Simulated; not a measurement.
TiS2 (CdI2 type, P-3m1) at seven volumes, DFT-r²SCAN+D4 with PAW potentials, shape and atoms relaxed at each. One row is withheld.

| V (Å³/atom) | P (GPa) |
|---|---|
| 17.733 | 4.39 |
| 18.318 | 2.49 |
| 18.902 | 1.05 |
| 19.487 | 0.00 |
| 20.072 | ? |
| 20.656 | -1.14 |
| 21.241 | -1.41 |

Problem. Fit the shown pressures and predict the withheld one.

Solution. P = (3/2)B₀(x^(7/2) − x^(5/2))[1 + (3/4)(B′ − 4)(x − 1)] with x = (V₀/V)^(2/3). Least squares on the six rows gives V₀ = 19.502 Å³/atom, B₀ = 28.2 GPa, B′ = 11.31. At V = 20.072, x = 0.9810 and P = -0.69 GPa. The run itself gave -0.72 GPa.

Symmetry was held in the r²SCAN+D4 relaxation; phonons on a q-mesh show no instability. The run is not spin-polarised.

Potentials: the later of the program's two PAW sets.
